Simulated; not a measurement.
**PtS-type AcO**

Method: PBEsol, scalar-relativistic; no spin polarisation; PAW, 600 eV, 8×8×6 k-mesh, Gaussian smearing of 0.05 eV. The datasets are the program's generated set soft_2.

```
CELL_PARAMETERS angstrom
3.96781 0.00000 0.00000
0.00000 3.96781 0.00000
0.00000 0.00000 6.10079
ATOMIC_POSITIONS crystal
Ac 0.00000 0.50000 0.00000
Ac 0.50000 0.00000 0.50000
O 0.00000 0.00000 0.25000
O 0.00000 0.00000 0.75000
```

The structure was built from a prototype; whether the compound forms in it isn't claimed.

The cell has space group P4_2/mmc (read at 0.01 Å). In it the stress is 0.04, 0.04, 0.06, 0.00, 0.00, 0.00 GPa and the largest force component 0.000 eV/Å. Each change below starts from this cell, without further relaxation. Stress is in GPa, positive in compression, in the order xx, yy, zz, yz, xz, xy; energies are counted from the cell above and are free energies with the smearing's entropy, which match forces and stress in a metal.

Q: What happens when atom 2 (Ac) is moved by 0.20 Å along y?

A: The energy changes by 78.7 meV per cell, and the force on it along the shift is -0.790 eV/Å (−F/u = 3.95 eV/Å²). Stress: -0.27, -0.34, 0.06, 0.00, 0.00, 0.00.
```tsv
atom	Fx (eV/Å)	Fy	Fz
Ac1	0.000	0.240	0.000
Ac2	0.000	-0.790	0.000
O3	0.000	0.275	0.040
O4	0.000	0.275	-0.040
```
In a harmonic crystal the energy would rise by −½F·u = ½ × 3.95 × 0.20² eV = 79.0 meV, which matches.

Q: What stress follows from an engineering strain of 1 % in zz, atoms carried along?

A: -0.52, -0.52, -1.40, 0.00, 0.00, 0.00 GPa; the energy changes by 4.1 meV per cell.
The change of the stress over the strain gives a clamped-atom stiffness of about 146 GPa for this component, a secant value that lies under the elastic constant in tension and over it in compression, by several per cent for each per cent of strain.
In a harmonic crystal the energy would rise by V(½Cε² − σ₀ε), with σ₀ the stress of the unstrained cell, = 4.0 meV, which matches.

For elements this heavy, spin–orbit coupling would shift levels and gaps; it isn't included here.

Run times: 3 timed runs behind this (PBEsol single point; inputs of 4 atoms) took 6.8 to 27 s of wall time each, on 4 threads of Arm Neoverse V1. Launch command: `dft run input.yaml --threads 4 --pin off --max-ram 4096MiB --backend cpu --events-out ev --progress --plain --runs-dir out`. The hosts were shared, and the program was a development build.
